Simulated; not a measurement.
Input file for the unnamed code:

Unnamed-code input:
```yaml
crystal:
  lattice:
    - [4.3598789274, 0.0, 0.0]
    - [-2.1799394637, 3.7757659086, 0.0]
    - [0.0, 0.0, 5.0126884275]
  atoms:
    - { symbol: Se, position: [0.2243939427, 0.0, 0.8333333333] }
    - { symbol: Se, position: [0.0, 0.2243939427, 0.1666666667] }
    - { symbol: Se, position: [0.7756060573, 0.7756060573, 0.5] }
kpoints:
  mp_grid: { grid: [7, 7, 6] }
  band_path:
    path:
      - [[0.0, 0.0, 0.0], [0.5, 0.0, 0.0], [0.3333333333, 0.3333333333, 0.0], [0.0, 0.0, 0.0], [0.0, 0.0, 0.5], [0.5, 0.0, 0.5], [0.3333333333, 0.3333333333, 0.5], [0.0, 0.0, 0.5]]  # Γ-M-K-Γ-A-L-H-A
      - [[0.5, 0.0, 0.5], [0.5, 0.0, 0.0]]  # L-M
      - [[0.3333333333, 0.3333333333, 0.5], [0.3333333333, 0.3333333333, 0.0]]  # H-K
      - [VBM, CBM]
    npoints: 12
hamiltonian:
  xc: r2scan
  dispersion: d4
  pseudopotentials: { paw: { folder: ./paw }, kind: paw }
scf:
  n_extra_bands: 8
  convergence: { dr2_threshold: 0.0000000001 }
  occupations: { method: fixed }
checkpoint: { write: static.run }
output:
  forces: true
  stress: true
  eigenvalues: true
  cutoff_correction: 700 eV
  dos:
    e_range: [-15.0, 12.0]
    de: 0.05
    nscf_kmesh: { grid: [11, 11, 9] }
    projected: { site_lists: { cell: [Se] } }
```

Output (shortened):

```
Pseudopotentials: kind: paw
Pseudopotential: Se, paw, valence charge 16
Functional definition: r2SCAN
Crystal: 3 atoms, lattice volume = 82.518 Å³
Basis set: ecut = 500 eV, 2053 PW (Γ), exchange–correlation on 128×128×160 points (64 copies of the dense FFT grid, shifted against one another)
Bands: 32, of which v1, the nominal top of the filled ones, is band 24 counted from 1 (23 counted from 0)
Symmetry: 6 space group operations
Space group: P3121 (ITA 152), of the structure as read, at distance tolerance 4.4e-5 Å
k-points: 40 of 294 (time reversal used)
PAW frozen core: Se, regenerated for the run's functional
Initial density: superposition of atomic densities (chi_scale 0.1, normalization cell)
Initial wavefunctions: pseudopotential atomic-orbital guess
Eigensolver: davidson
Functional: x = r2scan, c = r2scan; τ floored in thin density (d = 2e-4 eV/Å³)
iter 1 solved again at ethr=8.77e-4 eV; its pass at ethr=3.10e-3 eV (dr2=4.21e-1 eV) is discarded
SCF iter   1: F=—  HF=-16434.769005 eV  |F-HF|=—  |Δ(HF+E_count)|=         —  Δρ=2.85e-2  dr2=4.19e-1  dr2_τ=9.01e-3  ethr=8.77e-4  ⟨swp⟩=1.0  Hψ=6133  notcnv=0  defer=125
all-band conjugate gradients solve this SCF's bands
preconditioner: auto → Resta (q_TF=auto, 2.493 Å⁻¹)
SCF iter   2: F=—  HF=-16434.783416 eV  |F-HF|=—  |Δ(HF+E_count)|=   1.44e-2  Δρ=1.62e-2  dr2=1.36e-1  dr2_τ=8.59e-4  ethr=8.73e-4  ⟨swp⟩=2.0  Hψ=1250  notcnv=0  defer=239
SCF iter   3: F=—  HF=-16434.793796 eV  |F-HF|=—  |Δ(HF+E_count)|=   1.04e-2  Δρ=1.83e-3  dr2=2.08e-3  dr2_τ=6.94e-5  ethr=2.84e-4  ⟨swp⟩=2.0  Hψ=1610  notcnv=0  defer=239
SCF iter   4: F=—  HF=-16434.793231 eV  |F-HF|=—  |Δ(HF+E_count)|=   5.65e-4  Δρ=8.66e-4  dr2=3.50e-4  dr2_τ=1.17e-5  ethr=4.33e-6  ⟨swp⟩=2.1  Hψ=2213  notcnv=0  defer=239
SCF iter   5: F=—  HF=-16434.793474 eV  |F-HF|=—  |Δ(HF+E_count)|=   2.42e-4  Δρ=1.77e-4  dr2=2.15e-5  dr2_τ=4.93e-7  ethr=7.28e-7  ⟨swp⟩=2.3  Hψ=1886  notcnv=0  defer=239
SCF iter   6: F=—  HF=-16434.793496 eV  |F-HF|=—  |Δ(HF+E_count)|=   2.26e-5  Δρ=3.04e-5  dr2=7.22e-7  dr2_τ=1.27e-8  ethr=4.48e-8  ⟨swp⟩=2.0  Hψ=1529  notcnv=0  defer=118
SCF iter   7: F=—  HF=-16434.793497 eV  |F-HF|=—  |Δ(HF+E_count)|=   1.25e-6  Δρ=5.07e-6  dr2=1.45e-8  dr2_τ=3.39e-10  ethr=1.50e-9  ⟨swp⟩=2.0  Hψ=1562  notcnv=0  defer=111
SCF iter   8: F=—  HF=-16434.793497 eV  |F-HF|=—  |Δ(HF+E_count)|=   1.10e-8  Δρ=9.71e-7  dr2=6.02e-10  dr2_τ=1.42e-11  ethr=3.01e-11  ⟨swp⟩=2.0  Hψ=1741  notcnv=0  defer=111
SCF iter   9: F=-16434.793497 eV  HF=-16434.793497 eV  |F-HF|=7.28e-12  |Δ(HF+E_count)|=   1.05e-9  Δρ=1.67e-7  dr2=1.42e-11  dr2_τ=3.61e-13  ethr=1.00e-12  ⟨swp⟩=10.9  Hψ=6989  notcnv=0
SCF 1 converged in 9 iterations: F = -16434.793497 eV  dr2 = 1.42e-11
NSCF: frozen V_eff on 34 k-points
NSCF: frozen V_eff on 34 k-points
NSCF: frozen V_eff on 34 k-points
NSCF: frozen V_eff on 2 k-points
NSCF: frozen V_eff on 11 k-points
NSCF: frozen V_eff on 21 k-points
NSCF: frozen V_eff on 21 k-points
NSCF: frozen V_eff on 18 k-points
NSCF: frozen V_eff on 14 k-points
NSCF: frozen V_eff on 10 k-points
NSCF: frozen V_eff on 7 k-points
NSCF: frozen V_eff on 3 k-points
NSCF: frozen V_eff on 10 k-points
NSCF: frozen V_eff on 7 k-points
NSCF: frozen V_eff on 3 k-points
NSCF: frozen V_eff on 10 k-points
NSCF: frozen V_eff on 7 k-points
NSCF: frozen V_eff on 3 k-points
NSCF: frozen V_eff on 8 k-points
NSCF: frozen V_eff on 3 k-points
NSCF: frozen V_eff on 124 k-points
NSCF: frozen V_eff on 120 k-points
SCF converged after 9 iterations
Free energy (F): -16434.793497 eV
Harris-Foulkes:  -16434.793497 eV  (|F-HF|=7.28e-12)
Internal energy: -16434.793497 eV  (E = F + TS)
E sigma→0 (E₀):  -16434.793497 eV
Estimated correction to a cutoff of 700 eV: -0.001357 eV
Fermi energy:    6.113119 eV
--- Per-component energies (eV) ---
  E_band       = -1293.183763
  E_kinetic    = 329.139405
  E_local      = -8441.100710  (includes V_loc(G=0)·N_el)
  E_nonlocal   = -1060.259113
  E_hartree    = 4377.996140
  E_xc         = -240.697362
  E_vxc        = -289.363793  (∫ρ·V_xc dr)
  E_paw        = -6426.265390  (= ΣΔE_a)
  E_vpaw       = -602.488520  (= ΣTr[D̂ρ^β])
  E_aug_tail   = -0.000016  (compensation charges beyond the density's cutoff)
  E_vtau       = 14.896620  (kinetic-family band-sum trace: ∫τ·v_τ [+ j·A + Jᵃ·Aᵃ] dr)
  E_ewald      = -4967.929040
  E_disp       = -0.383130  (pairwise vdW)
  E_core_change = -5.294280  (= ΣΔE_core)
  E_smearing   =  0.000000  (= −TS)
  E_closure    = 0.000000  (closes the sum)
  Σ components = -16434.793497   (vs F -16434.793497, Δ=0.00e0)
  [band-id]    e_kinetic+e_local+e_nonlocal+2·e_hartree+e_vxc+e_vpaw+e_augmentation_tail+e_vtau = -1293.183847   (vs E_band -1293.183763, Δ=-8.44e-5)
--- Forces (eV/Å), atoms counted from 1 ---
  atom   1  Se     0.00075832     0.00000000     0.00000000
  atom   2  Se    -0.00037916     0.00065672     0.00000000
  atom   3  Se    -0.00037916    -0.00065672     0.00000000
  max |Σ_I F_I| component: 7.48e-18 eV/Å
--- Stress (GPa, compression-positive) ---
        0.003710       0.000000       0.000000
        0.000000       0.003710       0.000000
        0.000000       0.000000       0.004175
  P = ⅓ Tr σ = 0.0039 GPa (0.039 kbar)
  The stress holds the Pulay correction. Without it, at fixed plane waves, as pw.x and ABINIT print it: P = -0.0052 GPa
  The stress includes an estimate of the error left by incomplete SCF convergence (largest component 0.0000 GPa).
--- Band table (eV; the first three rows and the last of 40) ---
  k-point 0: bands = ["-43.0405", "-43.0405", "-42.9996", "-42.9926", "-42.9926", "-42.9452", "-42.8135", "-42.8077", "-42.8077", "-42.7589", "-42.7589", "-42.7554", "-42.7298", "-42.7029", "-42.7029", "-10.2770", "-6.0078", "-6.0078", "2.1847", "2.1847", "2.3391", "4.0287", "4.0287", "5.6787", "8.2169", "8.2169", "8.5839", "12.8878", "13.0736", "13.0736", "15.0785", "15.4105"]
  k-point 1: bands = ["-43.0508", "-43.0283", "-43.0004", "-42.9965", "-42.9869", "-42.9484", "-42.8134", "-42.8095", "-42.8059", "-42.7600", "-42.7578", "-42.7555", "-42.7282", "-42.7072", "-42.6999", "-10.1414", "-7.1569", "-4.8835", "1.7573", "2.4048", "2.4551", "4.0733", "4.2637", "5.4843", "7.9840", "8.0388", "8.3498", "13.3605", "13.4944", "13.5165", "14.1813", "14.8771"]
  k-point 2: bands = ["-43.0576", "-43.0168", "-43.0030", "-42.9988", "-42.9789", "-42.9570", "-42.8130", "-42.8111", "-42.8046", "-42.7608", "-42.7569", "-42.7557", "-42.7240", "-42.7125", "-42.6982", "-9.7391", "-8.2085", "-3.9839", "1.2774", "2.5576", "2.6224", "4.2818", "4.6685", "5.0333", "7.6730", "7.6981", "7.9279", "13.1218", "13.7659", "14.4538", "14.7909", "14.7921"]
  k-point 39: bands = ["-43.0599", "-43.0079", "-43.0079", "-42.9995", "-42.9683", "-42.9683", "-42.8123", "-42.8123", "-42.8039", "-42.7615", "-42.7560", "-42.7559", "-42.7195", "-42.7193", "-42.6959", "-8.6967", "-8.6436", "-4.7782", "0.1983", "1.1186", "1.2100", "4.9667", "5.6504", "5.8393", "7.4695", "9.0178", "9.1870", "13.1148", "14.5741", "15.0512", "15.6377", "17.1860"]
  band table: 32 of 32 bands, residual norms ≤ 1.0e-3 eV
```

Cost: very roughly 110 core-seconds on shared cores.

Space group P3_121 (trigonal Se type). The r²SCAN+D4 relaxation kept the symmetry of its start. Spin–orbit coupling is left out wherever it is not named.

Potentials: the earlier of the program's two PAW sets. The files were generated under PBE; for other functionals the program regenerates the frozen cores, and for LDA and PBEsol the local potential too.

The unnamed code is a plane-wave DFT program.
